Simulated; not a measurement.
BeO (P6_3mc), relaxed with PBEsol (plane waves, PAW): a = b = 2.688 Å, c = 13.147 Å, α = β = 90.00°, γ = 120.00°.

```
Quantity                              Result
------------------------------------  ------
gap (eV)                                7.29
ΔH_f (eV/atom)                         -2.78
B₀ by P(V) fit (GPa)                     217
K_Hill (GPa)                             217
G_Hill (GPa)                             154
ε∞                                      3.14
ε0                                      7.05
highest Γ mode, no LO–TO term (cm⁻¹)    1048
electron conductivity mass (mₑ)         0.64
Θ_D (K)                                 1240
```

Problem. The same phase is relaxed and computed with LDA in the same code. What are the cell and these values now?

Solution. a = b = 2.6603 Å, c = 13.0124 Å, α = β = 90.00°, γ = 120.00°.

- gap (eV): 7.36
- ΔH_f (eV/atom): -2.94
- B₀ by P(V) fit (GPa): 232
- K_Hill (GPa): 232
- G_Hill (GPa): 163
- ε∞: 3.11
- ε0: 6.78
- highest Γ mode, no LO–TO term (cm⁻¹): 1073
- electron conductivity mass (mₑ): 0.64
- Θ_D (K): 1270

Not the usual ambient phase: BeO, P6_3mc (Pearson symbol hP12). All cells were relaxed under the symmetry of their starts (and spin orders); stability against distortions was not tested throughout.

Potentials: the later of the program's two PAW sets.

The program is a plane-wave DFT code.

Formation energies count from the lowest solids of the elements computed at the same level, not from gases.
